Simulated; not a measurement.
KZnF3:
Space group Pm-3m (No. 221); a = b = c = 4.0463 Å, α = β = γ = 90.00°

```json
[
 {"atom": "K", "site": "1a", "symmetry": "m-3m", "x": "0.0000", "y": "0.0000", "z": "0.0000"},
 {"atom": "Zn", "site": "1b", "symmetry": "m-3m", "x": "0.5000", "y": "0.5000", "z": "0.5000"},
 {"atom": "F", "site": "3c", "symmetry": "4/mm.m", "x": "0.0000", "y": "0.5000", "z": "0.5000"}
]
```

Relaxed with r²SCAN.

### Question
Decompose the optical modes at the zone centre into irreducible representations, and say which are infrared and Raman allowed.

### Answer
Point group m-3m: Γ_opt = 3T1u + T2u. Infrared: T1u. Raman: none.

### Question
Assign frequencies (DFPT, DFT-r²SCAN with PAW potentials; without the LO–TO term).

### Answer
T1u 132, T2u 159, T1u 190, T1u 425 cm⁻¹.

The cell was relaxed with r²SCAN under the symmetry of its start; phonons on a q-mesh show no instability.

Potentials: the later of the program's two PAW sets.
